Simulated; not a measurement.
A starting guess for PtS2:

```yaml
crystal:
  lattice:
    - [3.13518, 0.00000, 0.00000]
    - [-1.56759, 2.71515, 0.00000]
    - [0.00000, 0.00000, 12.19458]
  atoms:
    - { symbol: Pt, position: [0.33333, 0.66667, 0.25000] }
    - { symbol: Pt, position: [0.66667, 0.33333, 0.75000] }
    - { symbol: S, position: [0.33333, 0.66667, 0.62750] }
    - { symbol: S, position: [0.66667, 0.33333, 0.12750] }
    - { symbol: S, position: [0.66667, 0.33333, 0.37250] }
    - { symbol: S, position: [0.33333, 0.66667, 0.87250] }
```

What pressure and largest force component does PBE (plane waves, PAW) find here?

24.3 GPa and 1.85 eV/Å.

Cell and atoms are relaxed under the start's symmetry. What changes?

The volume grows by 13.7 % and the energy changes by -282 meV/atom; space group P6_3/mmc. Structure at the end of this first relaxation, on a coarse k-mesh:
```yaml
crystal:
  lattice:
    - [3.51307, 0.00000, 0.00000]
    - [-1.75653, 3.04240, 0.00000]
    - [0.00000, 0.00000, 11.04631]
  atoms:
    - { symbol: Pt, position: [0.33333, 0.66667, 0.25000] }
    - { symbol: Pt, position: [0.66667, 0.33333, 0.75000] }
    - { symbol: S, position: [0.33333, 0.66667, 0.62531] }
    - { symbol: S, position: [0.66667, 0.33333, 0.12531] }
    - { symbol: S, position: [0.66667, 0.33333, 0.37469] }
    - { symbol: S, position: [0.33333, 0.66667, 0.87469] }
```

A made-up cell: these elements were put on the sites of a structure type; neither database checked (COD, Materials Project) lists it. COD files the formula under space group No. 164, so this cell is another polymorph or a model. Whether it is the stable phase at ambient conditions was not checked. The cell was relaxed with PBE under the symmetry of its start; its stability against distortions is not shown here. No spin polarisation was allowed. A crystal of weakly bound layers computed without a dispersion correction: the cell and the soft elastic constants depend strongly on that. Scalar-relativistic: spin–orbit coupling is off unless named, which matters more the heavier the elements.

Potentials: the later of the program's two PAW sets.
